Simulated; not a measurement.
## Is this TiMnB4 stable against decomposition?

Theory: DFT PBE, scalar-relativistic, plane waves, PAW. Settings: cutoff 420 eV, Γ-centred meshes spaced at most about 0.3 Å⁻¹, and about 0.25 Å⁻¹ or finer for metals (2π included), Gaussian smearing. Spin is collinear in cells that carry moments; the others ran without spin or lost their moments.

The zero of energy is the elements' standard structures at the same level; no fitted shifts are applied.

These are static total energies at zero pressure. The magnetic state reached may not be the lowest.

The competitors are the elements and 12 reference phases of this chemical system (from databases or known types, among them Mn2B, Mn3B4, MnB, MnB2, MnB4, Ti2B, Ti3B, Ti3B4), relaxed at the same level; other known phases may be missing.

The candidate was reached from: Mn between sheets of the MB2-sandwich type, stage 1.

```
Ti Mn B
1.0
     3.02465    0.00000    0.00000
    -1.51232    2.61942    0.00000
     0.00000    0.00000    6.13395
Ti Mn B
1 1 4
Direct
  0.00000 0.00000 0.00000
  0.00000 0.00000 0.50000
  0.33333 0.66667 0.74155
  0.66667 0.33333 0.74155
  0.33333 0.66667 0.25845
  0.66667 0.33333 0.25845
```

**Question.** Is it stable, and against what?

**Answer.** Not stable. Its formation energy is -0.678 eV/atom. The lowest competing mixture at this composition is this:

| phase | space group | source | share of atoms | ΔE_f (eV/atom) |
| --- | --- | --- | --- | --- |
| MnB | Pnma (No. 62) | COD | 0.2222 | -0.489 |
| MnB4 | Pnnm (No. 58) | Materials Project | 0.2778 | -0.281 |
| TiB2 | P6/mmm (No. 191) | COD | 0.5000 | -1.067 |

The mixture lies at -0.720 eV/atom, and the candidate lies 42 meV/atom above it. The candidate matches no cell in the subsets of the Crystallography Open Database and the Materials Project at hand. Such a margin is small enough for a metastable phase. Checks: no imaginary mode on a 3×3×1 q mesh. It holds B–B nets (shortest 1.75 Å). It carries parallel moments up to 2.3 μB.
